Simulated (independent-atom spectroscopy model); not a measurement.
**X-ray reflectivity of SiO₂ / Si₃N₄ / GaAs / Al₂O₃**

Calculated: specular X-ray reflectivity by Parratt recursion with Névot-Croce roughness and Henke factors; no beam divergence or background; θ is the grazing angle of incidence, not 2θ. Photon energy 8047.8 eV; layers from the top.

```
layer  density (g/cm³)  thickness (nm)  roughness of its top (nm)
 SiO₂             2.02            1.92                       0.51
Si₃N₄             2.83            9.76                       0.48
 GaAs             5.26            31.5                        0.9
Al₂O₃             3.95       substrate                        0.5
```

```
θ (°)  log₁₀ R
 0.07     0.00
 0.09     0.00
 0.11    -0.01
 0.13    -0.01
 0.15    -0.01
 0.17    -0.01
 0.19    -0.01
 0.21    -0.02
 0.23    -0.02
 0.25    -0.04
 0.27    -0.06
 0.29    -0.14
 0.31    -0.59
 0.33    -1.77
 0.35    -2.30
 0.37    -1.54
 0.39    -1.45
 0.41    -1.69
 0.43    -1.81
 0.45    -1.71
 0.47    -1.74
 0.49    -1.97
 0.51    -2.29
 0.53    -2.39
 0.55    -2.41
 0.57    -2.62
 0.59    -3.17
 0.61    -4.16
 0.63    -3.73
 0.65    -3.76
 0.67    -4.47
 0.69    -3.75
 0.71    -3.26
 0.73    -3.15
 0.75    -3.27
 0.77    -3.46
 0.79    -3.42
 0.81    -3.27
 0.83    -3.26
 0.85    -3.43
 0.87    -3.78
 0.89    -4.05
 0.91    -3.97
 0.93    -3.98
 0.95    -4.27
 0.97    -5.13
 0.99    -5.46
 1.01    -4.78
 1.03    -4.85
 1.05    -5.35
```

The reflectivity stays below one half from 0.31° on. Away from its ends the grid shows 7 minima deeper than 0.02 in log₁₀ R, and log₁₀ R is -5.3 at 1.05°.
